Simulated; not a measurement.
Ta₂NS₂:
```xyz
5
Lattice="3.3140 0.0000 0.0000 -1.6570 2.8700 0.0000 0.0000 0.0000 37.0000" Properties=species:S:1:pos:R:3 pbc="T T F"
S      0.0000     1.9134    15.7770
Ta     1.6570     0.9567    17.3634
N      0.0000     0.0000    18.5000
Ta     0.0000     1.9134    19.6366
S      1.6570     0.9567    21.2230
```
Free-standing layer in the xy plane with vacuum along z and no interaction between images.

Relaxed with PBE.

Q: All from DFT-PBE with PAW potentials, unless another level is named. Give the highest zone-centre frequency.

A: 536 cm⁻¹.

Q: Next, the dynamical stability at Γ?

A: no clearly imaginary mode.

Space group P-3m1 (M2XT2 MXene (fcc sites)-type). The layer was typed in or built on a layer type; whether it exists free-standing was not checked. The cell was relaxed with PBE under the symmetry of its start. The workflow began spin-polarised and lost its moments. As this level gives no gap, phonon frequencies hold no LO–TO term and depend on the k-mesh and smearing (Fermi–Dirac, 0.1 eV here). Scalar-relativistic: spin–orbit coupling is off unless named, which matters more the heavier the elements.

Potentials: the later of the program's two PAW sets.
